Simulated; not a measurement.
Relaxed CaClF (space group P4/nmm):

```xyz
6
Lattice="3.7805 0.0000 0.0000 0.0000 3.7805 0.0000 0.0000 0.0000 6.6354" Properties=species:S:1:pos:R:3 pbc="T T T"
Ca     0.0000     1.8902     5.3325
Ca     1.8902     0.0000     1.3028
Cl     1.8902     0.0000     4.2645
Cl     0.0000     1.8902     2.3709
F      1.8902     1.8902     0.0000
F      0.0000     0.0000     0.0000
```

A phonon eigenvector at Γ is frozen into this cell: atom i moves by Q times the vector below, so Q is the largest atomic displacement, in Å. The cell is held. It is one choice among 2 degenerate patterns.

```csv
atom,x,y,z
Ca1,0.000,-0.479,0.000
Ca2,0.000,-0.479,0.000
Cl3,0.000,0.006,0.000
Cl4,0.000,0.006,0.000
F5,0.000,1.000,0.000
F6,0.000,1.000,0.000
```

Computed with LDA (plane waves to 420 eV, PAW, scalar-relativistic). k mesh 9×9×5 (Γ-centred), Fermi-Dirac smearing 0.05 eV. Energies are smeared free energies. CaClF was relaxed with its symmetry unable to fall. ΔE is measured from the undisplaced structure.

| Q (Å) | ΔE (meV/cell) |
|---|---|
| -0.1000 | 76.7 |
| -0.0833 | withheld |
| -0.0667 | 33.6 |
| -0.0500 | 18.8 |
| -0.0333 | 8.3 |
| -0.0167 | 2.1 |
| 0.0000 | 0.0 |
| 0.0167 | 2.1 |
| 0.0333 | 8.3 |
| 0.0500 | 18.8 |
| 0.0667 | 33.6 |
| 0.0833 | withheld |
| 0.1000 | 76.7 |

### Question
Fit an even polynomial form (powers 2, 4) to the given rows and predict ΔE at Q = 0.0833.

### Answer
Least squares on the 11 given rows: ΔE = (7463)·Q² + (20690)·Q⁴, in meV/cell with Q in Å; root-mean-square residual 0.01 meV/cell. At 0.0833 the fit gives 52.8 meV/cell; the calculation gives 52.9 meV/cell, so the interpolation is off by -0.1 (-0.2 %). The quadratic term alone would give 51.8 meV/cell.

(A displaced cell: forces are minus the slopes of the energy, force constants its curvatures, and phonons follow from these.)
